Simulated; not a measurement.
EuO (rock salt, Fm-3m) at seven volumes, PBE (plane waves, PAW), scaled uniformly. One row is withheld.

| V (Å³/atom) | P (GPa) |
|---|---|
| 14.756 | ? |
| 15.242 | 6.90 |
| 15.728 | 3.04 |
| 16.215 | -0.01 |
| 16.701 | -2.63 |
| 17.188 | -4.88 |
| 17.674 | -6.75 |

Question: Fit the shown pressures and predict the withheld one.

Answer: P = (3/2)B₀(x^(7/2) − x^(5/2))[1 + (3/4)(B′ − 4)(x − 1)] with x = (V₀/V)^(2/3). Least squares on the six rows gives V₀ = 16.210 Å³/atom, B₀ = 96.0 GPa, B′ = 4.87. At V = 14.756, x = 1.0647 and P = 11.35 GPa. The run itself gave 11.38 GPa.

The PBE relaxation kept the symmetry of its start. The final state is ferromagnetic, chosen from 4 collinear starts compared on coarse meshes (ties went to the first, and starts can fall back to one state), not a proven ground state. Textbook magnetic order: ferromagnetic. The 4f shell is in the valence, and the state reached may lie above the lowest one. No Hubbard U is applied, and PBE makes EuO a metal here, whereas the real compound is a semiconductor; V₀ and B₀ belong to this metallic state. Scalar-relativistic: spin–orbit coupling is off unless named, which matters more the heavier the elements.

Potentials: the later of the program's two PAW sets.
